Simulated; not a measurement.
CdS (rock salt, space group No. 225) at seven volumes, plane-wave PAW PBE, scaled uniformly. One row is withheld.

| V (Å³/atom) | P (GPa) |
|---|---|
| 18.871 | ? |
| 19.493 | 5.17 |
| 20.115 | 2.37 |
| 20.737 | 0.01 |
| 21.360 | -1.98 |
| 21.982 | -3.65 |
| 22.604 | -5.06 |

Problem. Fit the shown pressures and predict the withheld one.

Solution. P = (3/2)B₀(x^(7/2) − x^(5/2))[1 + (3/4)(B′ − 4)(x − 1)] with x = (V₀/V)^(2/3). Least squares on the six rows gives V₀ = 20.740 Å³/atom, B₀ = 72.0 GPa, B′ = 4.72. At V = 18.871, x = 1.0650 and P = 8.50 GPa. The run itself gave 8.50 GPa.

Space group Fm-3m (rock salt). This is a known high-pressure phase of the composition, computed here at zero pressure and temperature. The PBE relaxation kept the symmetry of its start. At this level the phase is dynamically unstable (imaginary phonons).

Potentials: the later of the program's two PAW sets.
